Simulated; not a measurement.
Polymorphs of YTi2F

All numbers below come from DFT PBE, scalar-relativistic, plane waves, PAW. Settings: cutoff 420 eV, Γ-centred meshes spaced at most about 0.3 Å⁻¹, and about 0.25 Å⁻¹ or finer for metals (2π included), Gaussian smearing. No spin polarisation.

The zero of energy is the elements' standard structures at the same level (F₂ as a molecule); no fitted shifts are applied.

All energies are static (0 K, no zero-point motion). Larger cells and other orderings weren't all tried, so the list isn't exhaustive. A magnetic state wasn't ruled out in cells without spin, among them Amm2.

Invented guesses were relaxed alike, and ends that match in structure were merged. ΔE counts from the first row. Coordination counts Ti or Y atoms around F (for each partner element, those within 1.25 times its shortest distance or 1.15 times the sum of covalent radii, where it is the nearest in units of that sum or under 1.3; the shortest distance is added where it is long for a bond; a slash parts the counts of unlike sites). The ends were matched against large subsets of the Crystallography Open Database and the Materials Project, so a missing match doesn't prove that a structure is unreported.

| # | reached from | type and space group | atoms | Å³/atom | coordination | ΔE (meV/atom) | gap on mesh (eV) | in databases |
| --- | --- | --- | --- | --- | --- | --- | --- | --- |
| 1 | a relaxed cell, shaken at random and relaxed again | Amm2 (No. 38) | 8 | 19.4 | F 3/4 | 0 | 0.00 | no match |
| 2 | random cell | P-6m2 (No. 187) | 4 | 20.0 | F 2 | 42 | 0.00 | no match |
| 3 | AlCrFe2 type (P4/mmm) | P4/mmm (No. 123) | 4 | 18.0 | F 8 from 2.6 Å | 287 | 0.00 | no match |
| 4 | LaGdN2 type (P4/mmm) | P4/mmm (No. 123) | 4 | 19.6 | F 6 from 2.6 Å | 988 | 0.00 | no match |

The lowest: Space group Amm2 (No. 38), orthorhombic, a = 3.106 Å, b = 3.135 Å, c = 31.824 Å. Y on its first site has 4 Y at 3.11–3.14 Å and 8 Ti at 3.22–3.27 Å; Y on its second site has 4 Y at 3.11–3.14 Å and 8 Ti at 3.17–3.26 Å; Ti on its first site has 2 F at 2.18 Å, 4 Ti at 3.11–3.14 Å and 4 Y at 3.22 Å; Ti on its second site has 2 F at 2.14 Å, 4 Ti at 3.11–3.14 Å and 4 Y at 3.26 Å; F on its first site has 1 Ti at 2.03 Å and 2 Ti at 2.18 Å; 3 more sites not described. Its energy over the elements is −0.64 eV/atom. A negative formation energy is needed for stability but isn't enough: competing phases decide. An observed structure of this formula, if there is one, may be missing.

```
CELL_PARAMETERS angstrom
3.10610 0.00000 0.00000
0.00000 1.56770 15.91221
0.00000 -1.56770 15.91221
ATOMIC_POSITIONS crystal
Y 0.00000 0.16172 0.16172
Y 0.50000 0.90477 0.90477
Ti 0.50000 0.58821 0.58821
Ti 0.00000 0.32933 0.32933
Ti 0.00000 0.47644 0.47644
Ti 0.50000 0.73770 0.73770
F 0.00000 0.54011 0.54011
F 0.50000 0.28320 0.28320
```

The second: Space group P-6m2 (No. 187), hexagonal, a = 3.147 Å, c = 9.330 Å. Y is surrounded by 6 Y at 3.15 Å and 6 Ti at 3.25 Å; Ti is surrounded by 1 F at 1.97 Å, 6 Ti at 3.15 Å and 3 Y at 3.25 Å; F is surrounded by 2 Ti at 1.97 Å. Counting Ti or Y atoms around F, the first has F 3/4 and the second has F 2. Shaken at random and relaxed again, row 3 falls into row 1, 287 meV/atom lower, so it is a saddle point or a shallow minimum. Cells without such a test can be saddle points.

```yaml
crystal:
  lattice:
    - [3.14651, 0.00000, 0.00000]
    - [-1.57325, 2.72496, 0.00000]
    - [0.00000, 0.00000, 9.33030]
  atoms:
    - { symbol: Y, position: [0.00000, 0.00000, 0.00000] }
    - { symbol: Ti, position: [0.66667, 0.33333, 0.71136] }
    - { symbol: Ti, position: [0.66667, 0.33333, 0.28864] }
    - { symbol: F, position: [0.66667, 0.33333, 0.50000] }
```

Some types were kept out of the candidates beforehand, so the set may lack a known form.
